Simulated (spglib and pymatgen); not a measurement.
This cell was written in a non-standard basis with a shifted origin.

```
CELL_PARAMETERS angstrom
     -2.14435     3.71412     0.00000
     -4.28870     0.00000     0.00000
     -6.43305     3.71412    21.84685
ATOMIC_POSITIONS crystal
  Cd 0.81011 0.41917 0.54739
  Cd 0.80968 0.41874 0.88115
  Cd 0.80990 0.41895 0.21427
  I  0.22210 0.83116 0.13540
  I  0.55550 0.16455 0.46867
  I  0.55493 0.16399 0.80257
  I  0.06430 0.67335 0.95987
  I  0.39769 0.00675 0.29314
  I  0.06486 0.67392 0.62597
```

Problem. Determine the space group and list the independent atoms.

Solution. Trigonal, point group -3m, Pearson symbol hP9; the primitive cell holds 9 atoms. Sites, in one of the equivalent choices of origin:

Space group P-3m1 (No. 164); a = 4.2887 Å, b = 4.2887 Å, c = 21.8468 Å, α = 90.00°, β = 90.00°, γ = 120.00°

| atom | site | symmetry | x | y | z |
|---|---|---|---|---|---|
| Cd | 2d | 3m. | 0.6667 | 0.3333 | 0.3331 |
| Cd | 1a | -3m. | 0.0000 | 0.0000 | 0.0000 |
| I | 2d | 3m. | 0.3333 | 0.6667 | 0.0789 |
| I | 2d | 3m. | 0.3333 | 0.6667 | 0.4117 |
| I | 2c | 3m. | 0.0000 | 0.0000 | 0.2544 |

Coordinates from mp-567296 of the Materials Project (computed, not measured). (spglib and pymatgen; tolerance 0.01 Å.)
